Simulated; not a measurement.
Question: AlRu (CsCl type, space group No. 221) is relaxed with r²SCAN (plane waves, PAW). What lattice parameters of the conventional cell result?

Answer: a = 2.983 Å.

Space group Pm-3m (CsCl type). Symmetry was held in the r²SCAN relaxation; phonons on a q-mesh show no instability. No spin polarisation was allowed.

Potentials: the later of the program's two PAW sets.
